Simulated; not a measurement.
Given:

SiO2:
```cif
data_O4Si2
_chemical_formula_sum 'Si2 O4'
_space_group_name_H-M_alt 'P 1'
_space_group_IT_number 1
_cell_length_a 2.62441
_cell_length_b 2.62441
_cell_length_c 11.65250
_cell_angle_alpha 90.000
_cell_angle_beta 90.000
_cell_angle_gamma 120.000
loop_
_space_group_symop_operation_xyz
  'x, y, z'
loop_
_atom_site_label
_atom_site_type_symbol
_atom_site_fract_x
_atom_site_fract_y
_atom_site_fract_z
_atom_site_occupancy
Si1 Si 0.33333 0.66667 0.25000 1
Si2 Si 0.66667 0.33333 0.75000 1
O1 O 0.33333 0.66667 0.65668 1
O2 O 0.66667 0.33333 0.15668 1
O3 O 0.66667 0.33333 0.34332 1
O4 O 0.33333 0.66667 0.84332 1
```

This is the PBE-relaxed structure.

**Question.** All from PBE in a plane-wave PAW code, unless another level is named. Estimate the formation energy from the elements (no fitted shifts).

**Answer.** -1.69 eV/atom.

**Question.** And the smallest direct gap on the standard path?

**Answer.** 3.83 eV.

**Question.** What about the band gap?

**Answer.** 3.19 eV (indirect).

**Question.** And the valence-band maximum?

**Answer.** on the K–Γ line, 5 % of the way from K.

**Question.** Give the weight of the valence-edge state by species (Voronoi cells).

**Answer.** O 97 %, Si 3 %.

**Question.** What about the conduction-band minimum?

**Answer.** at Γ.

Space group P6_3/mmc. The cell is a constructed one: a structure type filled with these elements; the Crystallography Open Database files this formula in space group No. 194, but the cells were not matched. It is not the phase usual at ambient conditions (space group No. 92, 152, 154). The PBE relaxation kept the symmetry of its start; its stability against distortions is not shown here. The volume moved by 58 % from the start of the relaxation. A crystal of weakly bound layers computed without a dispersion correction: the cell and the soft elastic constants depend strongly on that. The references are the lowest solids computed at this level, not always the standard phases (solids in place of the gases).

Potentials: the later of the program's two PAW sets.
